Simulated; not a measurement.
The relaxed structure here is a generated cell of ZnCu: the first start was made by placing the elements on the sites of a structure type, and the end was not matched to a known phase here, so it may be hypothetical. Known forms of ZnCu include space group No. 221.

A relaxed structure of ZnCu. Space group P6₃/mmc (No. 194). Computed with PBEsol (plane waves to 420 eV, PAW, scalar-relativistic).

```xyz
4
Lattice="4.1451 0.0000 0.0000 -2.0725 3.5897 0.0000 0.0000 0.0000 4.7233" Properties=species:S:1:pos:R:3 pbc="T T T"
Zn     0.0000     2.3931     1.1808
Zn     2.0725     1.1966     3.5425
Cu     0.0000     2.3931     3.5425
Cu     2.0725     1.1966     1.1808
```

```json
{
 "volume_per_atom": "17.57 Å³",
 "density": "6.09 g/cm³",
 "band_gap": "zero (metallic)",
 "Density of states at the Fermi level": "about 0.27 states/eV/atom (0.05 eV Fermi–Dirac broadening, 13×13×10 k-mesh)",
 "shortest_distances": "Cu–Zn 2.36 Å; Zn–Zn 3.36 Å; Cu–Cu 3.36 Å",
 "k-mesh": "13×13×10"
}
```

No spin polarisation in the result.

The run could not lose the symmetry of its start, so the end can be a saddle point.

All atoms sit on sites fixed by symmetry, so only the cell could relax.
